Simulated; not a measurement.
The numbers come from plane-wave PAW DFT: PBE, no spin polarisation, 420 eV, 5×5×5 Γ-centred k points, methfessel-paxton occupations (width 0.0631 eV). Nothing was relaxed.

Computed maps in the lattice plane spanned by b (left to right, 6.06 Å, 18 points from zero) and c (bottom to top, 6.06 Å, 18 points from zero), 60° apart, at height 0.788 along a. The fields are smooth PAW ones with compensation charges, not the true ones near nuclei.

Valence density. Digits on a logarithmic scale: 0 up to 0.03 e/Å³, each further digit a factor of 1.6, 9 from 1.3 e/Å³ up:
```
467764210000000013
479996310000000001
379999620000000000
159999841000000000
036999952000000000
003689852000000000
000245542000000000
000012321000000000
000001110000000000
122210111012221000
345542111124554211
468975211135898632
479998520125999964
569999741014899996
668999952002699997
666899852000369997
666667642000035776
566654431000001344
```

ELF. Ten even steps from '0' (0.00) to '9' (0.83):
```
135531000000000000
279996200000000000
389789720000000000
279859961000000000
048999973000000000
014899973000000000
000256642000000000
000000000000000000
000000000000000000
233100000002331000
367730000004776200
389995000006999720
189999500006999961
049759930005995893
116979971002898795
111699973000489995
111148863000147873
011101332000002321
```

Task: The cell is KMoF$_{6}$. Which atoms lie within 0.2 Å of this plane, and where (fractions of b and c)?

Result: F at (0.21, 0.21), F at (0.21, 0.79), F at (0.79, 0.21). The whole cell:
```
F Mo K
1.0
     0.00000    4.28710    4.28710
     4.28710    0.00000    4.28710
     4.28710    4.28710    0.00000
F Mo K
6 1 1
Direct
  0.78800 0.21200 0.21200
  0.21200 0.78800 0.21200
  0.21200 0.78800 0.78800
  0.78800 0.21200 0.78800
  0.21200 0.21200 0.78800
  0.78800 0.78800 0.21200
  0.00000 0.00000 0.00000
  0.50000 0.50000 0.50000
```

Origin: a known structure type with other elements, at an estimated volume, so it need not be a known compound. Caveats: the exchange-correlation potential is rough where the density is thin; many states at the Fermi level without spin polarisation, so a magnetic state may lie lower; atoms or cell far from equilibrium.

Timing: the run behind this (8 atoms in its input) took 49 s of wall time on one thread (processor not recorded). The program was a development build.
